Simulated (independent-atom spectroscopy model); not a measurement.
# Microprobe k-ratios of YbIn₅Rh

Material: YbIn₅Rh, density 8.982 g/cm³ (from a cell in the Crystallography Open Database). k-ratios are calculated against notional pure-element standards by Monte Carlo with 8000 tracks; absorption is included, secondary fluorescence is not, and H to Be give no line.

Input settings:

```yaml
task: "epma"
elements: ["Yb", "In", "Rh"]
counts: [1, 5, 1]
density: 8.982   # g/cm^3
beam_energy: 25.0   # keV
take_off_angle: 52.5   # deg
```

Beam 25 keV at normal incidence, take-off angle 52.5°.

```
 line  mass share (%)  k-ratio  k / mass fraction  escaping fraction  mean depth (nm)
Yb Lα            20.4    0.183               0.90               0.90              370
In Lα            67.5    0.584               0.86               0.70              440
Rh Lα            12.1    0.103               0.85               0.63              450
```

Run: 1.2 s of CPU time on 1 thread of Intel(R) Xeon(R) Processor @ 2.60GHz (shared host), peak memory 0.87 GiB. The time includes the standards where they had not yet been cached.
